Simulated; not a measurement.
This cell of ZrN (rock salt) is off equilibrium:

```
CELL_PARAMETERS angstrom
      0.00000     2.29325     2.29325
      2.29325     0.00000     2.29325
      2.29325     2.29325     0.00000
ATOMIC_POSITIONS crystal
  N  0.96991 0.03009 0.03009
  Zr 0.50000 0.50000 0.50000
```

All values below come from r2SCAN (plane waves to 500 eV, PAW, scalar-relativistic). k mesh 14×14×14 (Γ-centred), Fermi-Dirac smearing 0.05 eV. Energies are smeared free energies. Compression counts positive. With partly filled bands, energies and forces of such displacements shift with the k mesh and the smearing. The PAW data are the program's earlier set. ZrN is run without spin polarisation. ZrN was relaxed with its symmetry unable to fall.

**Question.** Predict the force on every atom, in eV/Å.

**Answer.** 
```csv
atom,Fx,Fy,Fz
N1,-1.467,0.000,0.000
Zr2,1.467,0.000,0.000
```

**Question.** Give the stress tensor in GPa and the pressure.

**Answer.** 
```
    6.1      0.0      0.0
    0.0      0.3      0.0
    0.0      0.0      0.3
```
The pressure, a third of the trace, is 2.2 GPa.

**Question.** In it atom 1 sits (0.138, 0.000, 0.000) Å away from its relaxed site. What is its energy relative to the relaxed cell?

**Answer.** 101 meV/cell.

(A displaced cell: forces are minus the slopes of the energy, force constants its curvatures, and phonons follow from these.)
